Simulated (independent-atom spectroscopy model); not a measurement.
**Angle-resolved photoemission from 0.76 nm ZnSe on Al₂O₃**

Calculated: angle-resolved photoelectron peak ratio of a uniform film on a substrate, with effective attenuation lengths from TPP-2M inelastic mean free paths (nominal band gaps) corrected for elastic scattering by the single-scattering albedo, Dirac-Hartree-Slater cross sections, magic-angle geometry in the dipole approximation. Angles are from the surface normal. Film ZnSe (4.94 g/cm³) on Al₂O₃ (3.95 g/cm³), photon energy 1486.7 eV, peaks Zn 2p3/2 (film) and O 1s (substrate).

Attenuation lengths: 0.901 nm for the film peak in the film, 1.59 nm for the substrate peak in the film and 2.06 nm in the substrate.

The ratio is R = R∞·[1 − exp(−d/(L_f cos θ))]/exp(−d/(L_s cos θ)), with L_f and L_s the first two lengths and R∞ = 0.8385 the ratio of the bulk signals, which holds the third.

| emission angle (°) | film/substrate ratio |
| --- | --- |
| 0 | 0.770 |
| 10 | 0.783 |
| 20 | 0.825 |
| 30 | 0.905 |
| 40 | 1.04 |
| 45 | 1.15 |
| 50 | 1.29 |
| 55 | 1.48 |
